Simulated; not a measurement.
An input:

Input:
```yaml
crystal:
  lattice:
    - [3.2890482637, 0.0, 0.0]
    - [-1.6445241319, 2.8483993507, 0.0]
    - [0.0, 0.0, 5.6013900448]
  atoms:
    - { symbol: Sn, position: [0.3333333333, 0.6666666667, 0.75] }
    - { symbol: Sn, position: [0.6666666667, 0.3333333333, 0.25] }
kpoints:
  mp_grid: { grid: [11, 11, 6] }
  band_path:
    path:
      - [[0.0, 0.0, 0.0], [0.5, 0.0, 0.0], [0.3333333333, 0.3333333333, 0.0], [0.0, 0.0, 0.0], [0.0, 0.0, 0.5], [0.5, 0.0, 0.5], [0.3333333333, 0.3333333333, 0.5], [0.0, 0.0, 0.5]]  # Γ-M-K-Γ-A-L-H-A
      - [[0.5, 0.0, 0.5], [0.5, 0.0, 0.0]]  # L-M
      - [[0.3333333333, 0.3333333333, 0.5], [0.3333333333, 0.3333333333, 0.0]]  # H-K
    npoints: 8
basis: { xc_grid: 2 }
hamiltonian:
  xc: pbesol
  pseudopotentials: { paw: { folder: ./paw }, kind: paw_fr }
magnetization: { noncollinear: true, spin_orbit: true }
scf:
  n_extra_bands: 12
  convergence: { dr2_threshold: 0.0000000001 }
  occupations: { method: gaussian, width: 0.05 }
output: { eigenvalues: true }
```

How many symmetry operations and irreducible k-points will the run report?

24 operations, 64 of 726 k-points.

With a cutoff of 420 eV, how many plane waves at Γ?

1051.

It took about 50 core-seconds (a rough figure) on shared server cores.

Space group P6_3/mmc (hcp (Mg type)). The start of the workflow was typed in or built on a structure type; neither database checked (COD, Materials Project) lists it. It is not the phase usual at ambient conditions (space group No. 141). The PBEsol relaxation kept the symmetry of its start; of distortions, only those at the zone centre were tested.

Potentials: the earlier of the program's two PAW sets. The files were generated under PBE; for other functionals the program regenerates the frozen cores, and for LDA and PBEsol the local potential too.

The program is a plane-wave DFT code.
